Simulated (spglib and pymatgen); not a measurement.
SnS structure problem

SnS is modelled in the cubic space group Fm-3m (No. 225), the rock salt structure, Pearson symbol cF8. Conventional cell: a = b = c = 5.811 Å, α = β = γ = 90.00°. Sn on 4b has 6 S at 2.905 Å (octahedral). S on 4a has 6 Sn at 2.905 Å (octahedral). (Neighbours: up to the widest gap in distance over summed covalent radii, below 1.35, at either atom; cation-cation contacts left out.)

Question: Compute the powder pattern for Cu Kα radiation (λ = 1.54184 Å).

Answer: Simulated powder pattern, Cu Kα, λ = 1.54184 Å (kinematic, ideal powder, no thermal factors, no anomalous dispersion; the 30 strongest lines at most, above 1 %, up to 2θ = 90°):

```json
[
 {"2θ (°)": "26.57", "I/Imax (%)": "59", "hkl": "(111)"},
 {"2θ (°)": "30.78", "I/Imax (%)": "100", "hkl": "(200)"},
 {"2θ (°)": "44.08", "I/Imax (%)": "72", "hkl": "(220)"},
 {"2θ (°)": "52.21", "I/Imax (%)": "29", "hkl": "(311)"},
 {"2θ (°)": "54.72", "I/Imax (%)": "25", "hkl": "(222)"},
 {"2θ (°)": "64.11", "I/Imax (%)": "11", "hkl": "(400)"},
 {"2θ (°)": "70.66", "I/Imax (%)": "12", "hkl": "(331)"},
 {"2θ (°)": "72.79", "I/Imax (%)": "31", "hkl": "(420)"},
 {"2θ (°)": "81.08", "I/Imax (%)": "23", "hkl": "(422)"},
 {"2θ (°)": "87.16", "I/Imax (%)": "8.9", "hkl": "(511)+(333)"}
]
```

Structure: Materials Project mp-1876, relaxed with DFT. By spglib and pymatgen, symprec 0.01 Å.
